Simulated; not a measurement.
An input for a plane-wave PAW code:

```yaml
crystal:
  lattice:
    - [4.2739213708, 0.0, 0.0]
    - [-2.1369606854, 3.7013244809, 0.0]
    - [0.0, 0.0, 4.3128311956]
  atoms:
    - { symbol: Th, position: [0.0, 0.0, 0.0] }
    - { symbol: Ga, position: [0.3333333333, 0.6666666667, 0.5] }
    - { symbol: Ga, position: [0.6666666667, 0.3333333333, 0.5] }
basis:
  ecutwfc: 420
  ecutrho_ratio: 4
kpoints:
  mp_grid: { grid: [6, 6, 4] }
hamiltonian:
  xc: pbesol
scf:
  occupations: { method: gaussian, width: 0.05 }
output:
  forces: true
  stress: true
  eigenvalues: true
relax:
  f_tol: 0.04
  max_steps: 40
  cell: { stress_tol: 0.4, fix: [volume] }
```

The start was a prototype's sites filled with these elements; the Crystallography Open Database holds the compound in this structure.

**Question.** What will the run give?

**Answer.** Energy lowered by 0.2 meV/atom, pressure -5.0 GPa, gap on the mesh zero (metallic) (PBEsol, scalar-relativistic).

Output, machine lines left out:

```
Pseudopotentials: kind: paw
Pseudopotential: Th, paw, valence charge 12, recommended cutoff 420 eV (normal), Th.paw
Pseudopotential: Ga, paw, valence charge 13, recommended cutoff 420 eV (normal), Ga.paw
Crystal: 3 atoms, lattice volume = 68.225 Å³
Basis set: ecut = 420 eV, 1317 PW (Γ), exchange–correlation on 60×60×60 points (8 copies of the dense FFT grid, shifted against one another)
Bands: 23, of which v1, the nominal top of the filled ones, is band 19 counted from 1 (18 counted from 0)
Symmetry: 24 space group operations
Space group: P6/mmm (ITA 191), of the structure as read, at distance tolerance 4.1e-5 Å
k-points: 21 of 144
Initial density: superposition of atomic densities (neutral atoms: chi_scale 0, normalization atom), corrected by the library's trained network
Initial wavefunctions: pseudopotential atomic-orbital guess
Functional: x = pbesol(κ = 0.804, μ = 0.12346), c = pbesol(β = 0.046)
```

SCF trace (energy estimate counted from the last row; the run made several SCF loops, for ionic steps, more bands or searches for a lower state, numbered loop.iteration):
```tsv
iteration	ΔE (eV)	density residual (eV)
1.1	-2.5e-03	1.10e-2
1.2	-2.0e-06	2.76e-3
1.3	5.1e-04	6.67e-4
1.4	7.2e-04	1.63e-5
1.5	7.2e-04	6.39e-7
1.6	7.2e-04	2.67e-8
2.1	-5.0e-05	1.52e-4
2.2	-1.1e-05	3.71e-5
2.3	1.0e-06	1.05e-6
2.4	2.0e-06	1.05e-7
3.1	-1.7e-05	1.09e-6
3.2	-2.0e-06	2.87e-7
3.3	0.000	2.78e-8
3.4	0.000	8.13e-10
```

```
SCF converged after 4 iterations
Free energy (F): -20544.459760 eV
E sigma→0 (E₀):  -20544.458914 eV
Entropy (-TS):   -0.001692 eV (-0.564 meV/atom)
Fermi energy:    12.450912 eV
--- Forces (eV/Å), atoms counted from 1 ---
  atom   1  Th     0.00000000     0.00000000     0.00000000
  atom   2  Ga     0.00000000     0.00000000     0.00000000
  atom   3  Ga     0.00000000     0.00000000     0.00000000
--- Stress (GPa, compression-positive) ---
       -4.967323       0.000000       0.000000
        0.000000      -4.967323       0.000000
        0.000000       0.000000      -4.954036
  P = ⅓ Tr σ = -4.9629 GPa (-49.629 kbar)
--- Band table (eV; the first three rows and the last of 21) ---
  k-point 0: bands = ["-27.3119", "-5.1290", "-4.9418", "-4.9418", "-2.2154", "-2.1672", "-2.1672", "-2.1160", "-2.1160", "-1.9727", "-1.9727", "-1.8759", "-1.8759", "-1.8145", "2.8113", "11.1611", "11.1611", "11.4384", "12.0719", "12.1851", "13.8294", "13.8294", "14.3329"]
  k-point 1: bands = ["-27.3080", "-5.3410", "-4.9254", "-4.9254", "-2.1997", "-2.1669", "-2.1669", "-2.1202", "-2.1202", "-1.9935", "-1.9935", "-1.8571", "-1.8571", "-1.8083", "3.5012", "9.5771", "11.5169", "11.5169", "12.5673", "13.0244", "13.2852", "13.2852", "14.1111"]
  k-point 2: bands = ["-27.3040", "-5.5356", "-4.9089", "-4.9089", "-2.1859", "-2.1665", "-2.1665", "-2.1244", "-2.1244", "-2.0100", "-2.0100", "-1.8427", "-1.8427", "-1.8020", "4.4204", "8.0477", "12.0710", "12.0710", "12.7630", "12.7630", "13.4039", "13.6229", "13.6229"]
  k-point 20: bands = ["-27.2884", "-5.3776", "-5.1898", "-5.1898", "-2.3914", "-2.2142", "-2.2142", "-2.1681", "-1.9637", "-1.9637", "-1.8471", "-1.8471", "-1.8304", "-1.6861", "5.7267", "5.7267", "10.5034", "11.4359", "11.4359", "13.8340", "14.2170", "14.2170", "14.2929"]
--- Relaxed structure (2 steps of the walk, 2 accepted, 1 SCFs on fresh bases) ---
  F+E_penalty+E_count = -20544.45976018 eV   max|allowed force component| = 8.327e-17 eV/Å   (the final SCF, on the basis selected at the relaxed cell)
  cell:  # Å, volume = 68.2254 Å³
    - [4.28429, 0.0, 0.0]
    - [-2.14215, 3.71030, 0.0]
    - [0.0, 0.0, 4.29198]
  atoms:
    - { symbol: Th, position: [0.00000, 0.00000, 0.0] }
    - { symbol: Ga, position: [0.33333, 0.66667, 0.5] }
    - { symbol: Ga, position: [0.66667, 0.33333, 0.5] }
```

No spin–orbit coupling, a notable omission for heavy elements. The k-mesh is coarse, so small energy differences aren't converged.

Wall times with 3 atoms in the input: PBEsol fixed-volume relaxation, 2.5 s; PBEsol single point, 5 s. They ran on 4 threads (processor not recorded). This isn't a like-for-like benchmark. The program was a development build.
